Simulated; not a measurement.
# One run on MnAu (Pm-3m): exchange couplings and spin waves by the force theorem

Computed with DFT, PBE, all-electron PAW with datasets made for the crystal, scalar-relativistic.

Command: `dft run input.yaml --threads 2 --pin off --max-ram 5120MiB --backend cpu --events-out ev --progress --plain --runs-dir out`

```yaml
crystal:
  lattice:
    - [3.20775807, 0.0, 0.0]
    - [0.0, 3.20775807, 0.0]
    - [0.0, 0.0, 3.20775807]
  atoms:
    - { symbol: Mn, position: [0.5, 0.5, 0.5], spin: 4.0 }
    - { symbol: Au, position: [0.0, 0.0, 0.0] }
magnetization:
  spin_polarized: true
kpoints:
  mp_grid: { grid: [10, 10, 10] }
  band_path:
    path:
      - [0.0, 0.0, 0.0]
      - [0.0, 0.5, 0.0]
      - [0.5, 0.5, 0.0]
      - [0.0, 0.0, 0.0]
      - [0.5, 0.5, 0.5]
      - [0.0, 0.5, 0.0]
      - [0.5, 0.5, 0.5]
      - [0.5, 0.5, 0.0]
    npoints: 8
scf:
  occupations: { method: fermi_dirac, width: 0.03 }
  lower_state_search: "off"
hamiltonian:
  xc: pbe
  pseudopotentials: { kind: all_electron, datasets: crystal }
output:
  eigenvalues: false
  eigenstates:
    nscf_kmesh: { grid: [10, 10, 10] }
    top_band: c23
    exchange_couplings: { magnetic: [{ species: Mn }] }
```

Log:

```
settings of this run that can trade accuracy for cost: output.eigenvalues: false. Do not mix this run's numbers with those of runs without the same settings; the input reference describes each key
hamiltonian.pseudopotentials.datasets: crystal makes datasets for this crystal and solves the spheres of its atoms anew in each pass: cutoff 290.0 eV, the density's 1160.0 eV; for an error of 0.50 meV an atom under PBE, 1.0 meV for the cell; an energy difference from a run of another recipe may be off by several times the error for the cell, under r2SCAN by more, where some 0.1 meV an atom stays a …
Engine: dft
Pseudopotentials: kind: all_electron
Pseudopotential: Mn, paw, valence charge 15, recommended cutoff 290 eV (normal), crystal/all_electron/pbe/scalar/gaussian/Mn, Koelling and Harmon's equation, gaussian nucleus
Pseudopotential: Au, paw, valence charge 19, recommended cutoff 290 eV (normal), crystal/all_electron/pbe/scalar/gaussian/Au, Koelling and Harmon's equation, gaussian nucleus
Functional definition: PBE
  parameter kappa = 0.804
  parameter beta = 0.06672455060314922
  exchange = pbe_x(kappa = kappa, mu = beta*pi^2/3)
  correlation = pbe_c(beta = beta)
Crystal: 2 atoms, lattice volume = 33.007 Å³
Basis set: ecut = 290 eV, 365 PW (Γ), exchange–correlation on 36×36×36 points (8 copies of the dense FFT grid, shifted against one another)
Bands: 23, of which v1, the nominal top of the filled ones, is band 17 counted from 1 (16 counted from 0)
Symmetry: 48 space group operations
Space group: Pm-3m (ITA 221), of the structure as read, at distance tolerance 3.2e-5 Å
Magnetic group: BNS 221.92 (UNI 1594), of the structure as read, at distance tolerance 3.2e-5 Å
k-points: 56 of 1000
Non-local potential: Mn, projectors of the file, l = 0: 3, l = 1: 2, l = 2: 2
Non-local potential: Au, projectors of the file, l = 0: 3, l = 1: 2, l = 2: 2
PAW form: soft (Blöchl's): semilocal exchange-correlation on the pseudo side does not see the compensation charge
PAW one-centre angular grid: Mn, 590 points (default); XC on its mesh's 1939 points in the sphere
PAW one-centre angular grid: Au, 590 points (default); XC on its mesh's 1815 points in the sphere
Initial density: superposition of atomic densities (chi_scale 0.1, normalization cell, long waves kept (reshape's long-wave potential 0.00 eV rms))
Starting moments: Σ|m| = 4 μB on 1 of 2 sites
Initial wavefunctions: pseudopotential atomic-orbital guess
Functional: x = pbe(κ = 0.804, μ = 0.2195149727645171), c = pbe(β = 0.06672455060314922)
iter 1 solved again at ethr=1.00e-1 eV; its pass at ethr=1.00e-1 eV (dr2=7.72e1 eV) is discarded
SCF iter   1: F=—  HF=-548758.901326 eV  |F-HF|=—  |Δ(HF+E_count)|=         —  Δρ=2.57e-1 (↑1.35e-1 ↓2.57e-1)  dr2=7.74e1  dr2_m=1.86e0  M=3.023 μB ∫|m|=3.034 μB  β_m=0.30  ethr=1.00e-1  ⟨swp⟩=2.0  Hψ=12294  notcnv=0
preconditioner: auto → none  [metal: Δε(μ)=0.000 eV  Ē_g=8.039 eV  σ=0.030 eV  W_gap=0.00  n_scr=6 (ndim 8)  ℏωp=27.4 eV  f_vac=0.000  D(μ)=4.34/eV (n_scr^D=80)  sad-step TF]
SCF iter   2: F=—  HF=-548754.094580 eV  |F-HF|=—  |Δ(HF+E_count)|=    4.81e0  Δρ=6.49e-2 (↑6.49e-2 ↓6.15e-2)  dr2=4.91e0  dr2_m=3.62e-2  M=3.726 μB ∫|m|=3.769 μB  β_m=1.00  ethr=1.00e-1  ⟨swp⟩=3.0  Hψ=5392  notcnv=0  defer=1
iter 3 solved again at ethr=8.95e-4 eV; its pass at ethr=1.44e-2 eV (dr2=3.04e-1 eV) is discarded
SCF iter   3: F=—  HF=-548752.285888 eV  |F-HF|=—  |Δ(HF+E_count)|=    1.81e0  Δρ=2.54e-2 (↑2.54e-2 ↓1.99e-2)  dr2=3.05e-1  dr2_m=1.17e-1  M=3.898 μB ∫|m|=4.014 μB  β_m=1.00  ethr=8.95e-4  ⟨swp⟩=2.1  Hψ=11457  notcnv=0  defer=9
SCF iter   4: F=—  HF=-548752.254078 eV  |F-HF|=—  |Δ(HF+E_count)|=   3.18e-2  Δρ=1.56e-2 (↑7.12e-3 ↓1.56e-2)  dr2=9.51e-2  dr2_m=1.52e-2  M=3.992 μB ∫|m|=4.140 μB  β_m=1.00  ethr=8.95e-4  ⟨swp⟩=3.1  Hψ=5903  notcnv=0  defer=6
SCF iter   5: F=—  HF=-548752.834991 eV  |F-HF|=—  |Δ(HF+E_count)|=   5.81e-1  Δρ=1.89e-2 (↑1.28e-2 ↓1.89e-2)  dr2=4.68e-1  dr2_m=3.83e-3  M=4.070 μB ∫|m|=4.223 μB  β_m=0.30  ethr=2.80e-4  ⟨swp⟩=3.2  Hψ=6710  notcnv=0  defer=5
Mixer restart at iter 5: flushing history
spin-set hold released at iteration 5 (site moments contracting): the magnetisation degrees of freedom join the quasi-Newton model from the next iteration; the mixer history was flushed
SCF iter   6: F=—  HF=-548752.934059 eV  |F-HF|=—  |Δ(HF+E_count)|=   9.91e-2  Δρ=8.46e-3 (↑8.46e-3 ↓3.26e-3)  dr2=6.02e-2  dr2_m=3.49e-3  M=4.066 μB ∫|m|=4.209 μB  β_m=0.34  ethr=2.80e-4  ⟨swp⟩=3.4  Hψ=6849  notcnv=0  defer=1
SCF iter   7: F=—  HF=-548752.992102 eV  |F-HF|=—  |Δ(HF+E_count)|=   5.80e-2  Δρ=1.36e-2 (↑7.95e-3 ↓1.36e-2)  dr2=2.06e-1  dr2_m=3.29e-3  M=4.113 μB ∫|m|=4.261 μB  β_m=0.20  ethr=1.77e-4  ⟨swp⟩=3.3  Hψ=7079  notcnv=0  defer=2
SCF iter   8: F=—  HF=-548753.004885 eV  |F-HF|=—  |Δ(HF+E_count)|=   1.28e-2  Δρ=4.90e-3 (↑2.73e-3 ↓4.90e-3)  dr2=3.32e-3  dr2_m=3.99e-3  M=4.145 μB ∫|m|=4.286 μB  β_m=0.43  ethr=1.77e-4  ⟨swp⟩=3.1  Hψ=6839  notcnv=0  defer=4
SCF iter   9: F=—  HF=-548753.021170 eV  |F-HF|=—  |Δ(HF+E_count)|=   1.63e-2  Δρ=2.27e-3 (↑2.27e-3 ↓1.23e-3)  dr2=1.21e-3  dr2_m=8.31e-4  M=4.184 μB ∫|m|=4.321 μB  β_m=0.57  ethr=9.76e-6  ⟨swp⟩=3.1  Hψ=6231  notcnv=0  defer=2
SCF iter  10: F=—  HF=-548753.021458 eV  |F-HF|=—  |Δ(HF+E_count)|=   2.88e-4  Δρ=8.04e-4 (↑6.00e-4 ↓8.04e-4)  dr2=2.79e-5  dr2_m=1.48e-4  M=4.189 μB ∫|m|=4.326 μB  β_m=0.73  ethr=3.55e-6  ⟨swp⟩=3.0  Hψ=5969  notcnv=0  defer=2
SCF iter  11: F=—  HF=-548753.021517 eV  |F-HF|=—  |Δ(HF+E_count)|=   5.88e-5  Δρ=6.72e-5 (↑6.72e-5 ↓3.24e-5)  dr2=2.09e-6  dr2_m=2.23e-7  M=4.193 μB ∫|m|=4.331 μB  β_m=0.84  ethr=8.21e-8  ⟨swp⟩=3.0  Hψ=5124  notcnv=0
SCF iter  12: F=—  HF=-548753.021518 eV  |F-HF|=—  |Δ(HF+E_count)|=   1.00e-6  Δρ=2.49e-5 (↑1.78e-5 ↓2.49e-5)  dr2=4.48e-8  dr2_m=1.35e-7  M=4.193 μB ∫|m|=4.331 μB  β_m=0.89  ethr=6.13e-9  ⟨swp⟩=3.0  Hψ=5610  notcnv=0
SCF iter  13: F=-548753.021518 eV  HF=-548753.021518 eV  |F-HF|=7.45e-9  |Δ(HF+E_count)|=   8.02e-8  Δρ=4.19e-6 (↑1.66e-6 ↓4.19e-6)  dr2=6.23e-9  dr2_m=1.99e-9  M=4.194 μB ∫|m|=4.331 μB  ethr=1.32e-10  ⟨swp⟩=3.0  Hψ=5082  notcnv=0
SCF 1 converged in 13 iterations: F = -548753.021518 eV  dr2 = 6.23e-9
  greatest PAW one-centre occupation: 1.020 electrons in one spin orbital (limit 2), on the Mn atom at site 0 (counted from 0), in its partial waves of l = 1
NSCF: frozen V_eff on 57 k-points
NSCF: frozen V_eff on 56 k-points
Exchange couplings: 0 of 2 parts done
Exchange couplings: 1 of 2 parts done
Exchange couplings: 0 of 3 parts done
Exchange couplings: 1 of 3 parts done
Exchange couplings: 2 of 3 parts done
SCF converged after 13 iterations
Magnetization: 4.1936 μB (19.0968 up, 14.9032 down)
Absolute magnetization: 4.3308 μB (∫|ρ↑−ρ↓|)
Spin contamination: 0.0106 ħ² per cell (⟨S²⟩ above its minimum at these occupations)
Per-site moments (μB) at R_I (Å): [(3.9755778169577347, 1.1459249908484985), (0.11538539676553947, 1.1459249908484985)]
Free energy (F): -548753.021518 eV
Harris-Foulkes:  -548753.021518 eV  (|F-HF|=7.45e-9)
Internal energy: -548753.017741 eV  (E = F + TS)
E sigma→0 (E₀):  -548753.019629 eV
Entropy (-TS):   -0.003777 eV (-1.889 meV/atom)
Past the cutoff: waves up to 1.5 times it would add -0.000294 eV an atom, which no energy here includes
By the cutoff:   a pressure is off by up to 0.021 GPa (6 times that energy over an atom's volume, and 0.004 GPa: a bound that held against runs at twice the plane waves)
Past the cutoffs: a stress includes -0.0007 GPa for waves and charges beyond them
In the spheres:  the bands' charges fall short by 1.4e-6 e at most (sound up to 1e-3)
Fermi energy:    19.959856 eV
--- Per-component energies (eV) ---
  E_band       = -397.706417
  E_kinetic    = 300.224275
  E_local      = -2554.114747  (includes V_loc(G=0)·N_el)
  E_nonlocal   = -242.106301
  E_hartree    = 1343.959499
  E_xc         = -104.771246
  E_vxc        = -136.110954  (∫ρ·V_xc dr)
  E_paw        = -552361.159605  (= ΣΔE_a)
  E_vpaw       = -10076.277418  (= ΣTr[D̂ρ^β])
  E_ewald      = -4757.807373
  E_smearing   = -0.003777  (= −TS)
  E_closure    = 9622.757757  (closes the sum)
  Σ components = -548753.021518   (vs F -548753.021518, Δ=0.00e0)
  The terms above E_closure are by the made datasets' own strengths, without shells solved beside the bands.
--- Band table (eV; the first three rows and the last of 112) ---
  k-point 0 ↑: bands = ["-86.1014", "-61.5433", "-37.5109", "-37.5109", "-37.5109", "-30.2748", "-30.2748", "-30.2748", "10.6427", "13.6179", "13.6179", "15.5565", "15.5565", "15.5565", "17.4800", "17.4800", "18.3764", "18.3764", "18.3764", "26.0742", "26.0742"]
  k-point 1 ↑: bands = ["-86.1013", "-61.5432", "-37.5138", "-37.5106", "-37.5106", "-30.2772", "-30.2747", "-30.2747", "10.8164", "13.6793", "13.7122", "15.5329", "15.5329", "15.5996", "17.4051", "17.5093", "18.2328", "18.2328", "18.3234", "24.9721", "26.4406"]
  k-point 2 ↑: bands = ["-86.1012", "-61.5428", "-37.5214", "-37.5099", "-37.5099", "-30.2836", "-30.2746", "-30.2746", "11.3158", "13.8533", "13.9725", "15.4715", "15.4715", "15.7208", "17.1950", "17.5852", "17.8953", "17.8953", "18.1760", "22.9232", "27.4399"]
  k-point 55 ↓: bands = ["-85.9983", "-57.2485", "-37.4191", "-37.4191", "-37.4191", "-26.0897", "-26.0897", "-26.0897", "14.2515", "14.2515", "14.2515", "16.9791", "16.9791", "18.6874", "18.6874", "18.6874", "22.1607", "22.1607", "23.0606", "26.7701", "26.7701"]
settings of this run that can trade accuracy for cost: output.eigenvalues: false. Do not mix this run's numbers with those of runs without the same settings; the input reference describes each key
```

exchange_couplings.tsv:

```
# site	partner	cell_1	cell_2	cell_3	displacement_x_ang	displacement_y_ang	displacement_z_ang	distance_ang	coupling_mev
# format = dft-exchange-couplings/3
# nscf_kmesh_grid = 10 10 10
# n_bands = 40
# mesh_fermi_ev = 19.96
# occupation_method = fermi_dirac
# smearing_width_ev = 0.03
# xc_rung = gga
# a1_ang = 3.2078 0 0
# a2_ang = 0 3.2078 0
# a3_ang = 0 0 3.2078
# atom = 0 Mn magnetic 0.5 0.5 0.5 4.2131 8.2213 0.08335 -
# atom = 1 Au relaxed 0 0 0 0.0077893 0.018015 0.00016664 -
# moments = constrained
# kernel_scale = 0.99627
# constrained_moments_mub = 4.0379
# turning_moments_mub = 4.2209
# field_residual = 0.021399
# moved_by_upper_bands = 0.0059719
# mean_field_moved_by_upper_bands = 0.0009616
# mean_field_temperature_k = 947.03
# mean_field_q_frac = 0 0 -0.5
# no_ordering_temperature = state_not_lowest
# no_stiffness = state_not_lowest
# whole_within_ang = 16.039
0	0	-1	0	0	-3.2078	0	0	3.2078	-0.37678
0	0	0	-1	0	0	-3.2078	0	3.2078	-0.37678
0	0	0	0	-1	0	0	-3.2078	3.2078	-0.37678
0	0	0	0	1	0	0	3.2078	3.2078	-0.37678
0	0	0	1	0	0	3.2078	0	3.2078	-0.37678
0	0	1	0	0	3.2078	0	0	3.2078	-0.37678
0	0	-1	-1	0	-3.2078	-3.2078	0	4.5365	-0.2214
0	0	-1	0	-1	-3.2078	0	-3.2078	4.5365	-0.2214
0	0	-1	0	1	-3.2078	0	3.2078	4.5365	-0.2214
0	0	-1	1	0	-3.2078	3.2078	0	4.5365	-0.2214
0	0	0	-1	-1	0	-3.2078	-3.2078	4.5365	-0.2214
0	0	0	-1	1	0	-3.2078	3.2078	4.5365	-0.2214
0	0	0	1	-1	0	3.2078	-3.2078	4.5365	-0.2214
0	0	0	1	1	0	3.2078	3.2078	4.5365	-0.2214
0	0	1	-1	0	3.2078	-3.2078	0	4.5365	-0.2214
0	0	1	0	-1	3.2078	0	-3.2078	4.5365	-0.2214
0	0	1	0	1	3.2078	0	3.2078	4.5365	-0.2214
0	0	1	1	0	3.2078	3.2078	0	4.5365	-0.2214
0	0	-1	-1	-1	-3.2078	-3.2078	-3.2078	5.556	-9.4736
0	0	-1	-1	1	-3.2078	-3.2078	3.2078	5.556	-9.4736
[...]
```

magnon_bands.tsv:

```
# distance_inv_ang	q_1	q_2	q_3	is_on_mesh	least_cost_mev	mode	energy_mev	sense
# format = dft-magnon-bands/1
# nscf_kmesh_grid = 10 10 10
# whole_turn_by_bands_mev = 41.758
# magnetic_atoms = 0
# least_rotation_mev = -179.53
# least_rotation_q_frac = 0 0 -0.5
# least_rotation_pattern = 1 0
0	0	0	0	1	0	1	0	1
0.12242	0	0.0625	0	0	-4.4123	1	-4.1814	1
0.24484	0	0.125	0	0	-10.973	1	-10.398	1
0.36726	0	0.1875	0	0	-18.864	1	-17.877	1
0.48969	0	0.25	0	0	-42.393	1	-40.175	1
0.61211	0	0.3125	0	0	-84.566	1	-80.141	1
0.73453	0	0.375	0	0	-130.72	1	-123.88	1
0.85695	0	0.4375	0	0	-166.01	1	-157.32	1
0.97937	0	0.5	0	1	-179.53	1	-170.13	1
1.1018	0.0625	0.5	0	0	-165.65	1	-156.98	1
1.2242	0.125	0.5	0	0	-123.55	1	-117.08	1
1.3466	0.1875	0.5	0	0	-70.673	1	-66.974	1
1.4691	0.25	0.5	0	0	-34.903	1	-33.076	1
1.5915	0.3125	0.5	0	0	-15.423	1	-14.616	1
1.7139	0.375	0.5	0	0	-0.86854	1	-0.82309	1
1.8363	0.4375	0.5	0	0	4.3307	1	4.104	1
1.9587	0.5	0.5	0	1	3.3421	1	3.1672	1
2.1319	0.4375	0.4375	0	0	4.6731	1	4.4285	1
2.305	0.375	0.375	0	0	-7.792	1	-7.3842	1
2.4781	0.3125	0.3125	0	0	-42.683	1	-40.449	1
2.6513	0.25	0.25	0	0	-62.128	1	-58.876	1
2.8244	0.1875	0.1875	0	0	-49.825	1	-47.218	1
2.9975	0.125	0.125	0	0	-17.214	1	-16.313	1
3.1707	0.0625	0.0625	0	0	-7.4016	1	-7.0142	1
3.3438	0	0	0	1	0	1	0	1
3.5558	0.0625	0.0625	0.0625	0	-9.6859	1	-9.179	1
3.7679	0.125	0.125	0.125	0	-29.976	1	-28.407	1
3.9799	0.1875	0.1875	0.1875	0	-45.877	1	-43.476	1
4.192	0.25	0.25	0.25	0	-44.705	1	-42.366	1
4.404	0.3125	0.3125	0.3125	0	-46.261	1	-43.84	1
4.616	0.375	0.375	0.375	0	-75.535	1	-71.582	1
4.8281	0.4375	0.4375	0.4375	0	-115.38	1	-109.34	1
5.0401	0.5	0.5	0.5	1	-127.28	1	-120.62	1
5.2132	0.4375	0.5	0.4375	0	-119.19	1	-112.95	1
5.3864	0.375	0.5	0.375	0	-93.536	1	-88.641	1
5.5595	0.3125	0.5	0.3125	0	-74.486	1	-70.588	1
5.7326	0.25	0.5	0.25	0	-76.555	1	-72.549	1
[...]
```

In the table E = −Σ J e_i·e_j over ordered pairs, so positive J favours parallel moments; the file's long notes are left out. The flag state_not_lowest says that some rotation lowers the energy by these couplings, so the mean-field temperature in the header isn't an ordering temperature of this state, and negative spin-wave energies mark the unstable rotations. Convergence in k wasn't tested.

Site moments (μB): Mn1 3.98, Au2 0.12. Cell moment 4.19 μB.

The magnetic group in the log treats spin as a scalar label, without spin–orbit coupling.

The runs typed with the search for lower states off end where their start leads. Spin–orbit coupling is left out although heavy atoms are present. The program couldn't verify every level among the many empty bands that the force theorem sums over.

It took 46 s on 2 threads of Arm Neoverse V2, on a shared host, peak memory 0.82 GiB.
